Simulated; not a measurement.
In r²SCAN+D4 in a plane-wave PAW code, WSe2 in the hexagonal phase (P-6m2; W on 1a, Se on 2h) relaxes to a = 3.300 Å, c = 7.261 Å. W has 6 nearest neighbours from 2.53 Å (trigonal prismatic); Se has 3 nearest neighbours from 2.53 Å (trigonal pyramidal). Its formation energy from the elements is -57 kJ/mol of atoms, with no fitted shifts.

The Kohn–Sham gap is 1.53 eV (indirect). The valence maximum lies at A and the conduction minimum on the K–Γ line, 47 % of the way from K (6 equivalent valleys). Electrons at the band edge weigh 0.54, 0.61, 0.68 mₑ (principal values). The hole mass is 0.73, 1.5, 1.5 mₑ (principal values).

The first step of the workflow began from a Materials Project structure, measured or hypothetical; the Crystallography Open Database copy checked does not list it. It is not the phase usual at ambient conditions (space group No. 194). The cell keeps a stress of up to 0.2 GPa. Symmetry was held in the r²SCAN+D4 relaxation; its stability against distortions is not shown here. No spin polarisation was allowed. The references are the lowest solids computed at this level, not always the standard phases. Scalar-relativistic: spin–orbit coupling is off unless named, which matters more the heavier the elements.

Potentials: the later of the program's two PAW sets.
